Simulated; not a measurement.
K2Sn2O3:
Space group R-3m, hexagonal axes (No. 166); a = 6.0203 Å, b = 6.0203 Å, c = 14.0871 Å, α = 90.00°, β = 90.00°, γ = 120.00°

```tsv
atom	site	symmetry	x	y	z
K	3b	-3m	0.0000	0.0000	0.5000
K	3a	-3m	0.0000	0.0000	0.0000
Sn	6c	3m	0.0000	0.0000	0.2429
O	9d	.2/m	0.5000	0.5000	0.5000
```
(The calculation used a cell of 7 atoms; values per cell refer to that cell.)

Relaxed at zero pressure with PBEsol (plane waves, PAW).

### Question
The volume is lowered by 3 % and shape and atoms relax at that volume. What pressure results, and how do the axes share the change?

### Answer
1.0 GPa; a -0.8 %, b -0.8 %, c -1.5 %; the energy rises by 2 meV/atom.

### Question
The gap sampled on the k-mesh is 0.98 eV before. And after?

### Answer
0.89 eV.

### Question
Give the new structure.

### Answer

Space group R-3m, hexagonal axes (No. 166); a = 5.9736 Å, b = 5.9736 Å, c = 13.8787 Å, α = 90.00°, β = 90.00°, γ = 120.00°

| atom | site | symmetry | x | y | z |
|---|---|---|---|---|---|
| K | 3b | -3m | 0.0000 | 0.0000 | 0.5000 |
| K | 3a | -3m | 0.0000 | 0.0000 | 0.0000 |
| Sn | 6c | 3m | 0.0000 | 0.0000 | 0.2448 |
| O | 9d | .2/m | 0.5000 | 0.5000 | 0.5000 |

The phase is kept; no other phase was compared at this pressure.

The first step of the workflow began from a Materials Project structure, measured or hypothetical; the Crystallography Open Database files this formula in space group No. 166, but the cells were not matched. Whether it is the stable phase at ambient conditions was not checked. The PBEsol relaxation kept the symmetry of its start; its stability against distortions is not shown here. Spin–orbit coupling is left out wherever it is not named.

Potentials: the earlier of the program's two PAW sets. The files were generated under PBE; for other functionals the program regenerates the frozen cores, and for LDA and PBEsol the local potential too.
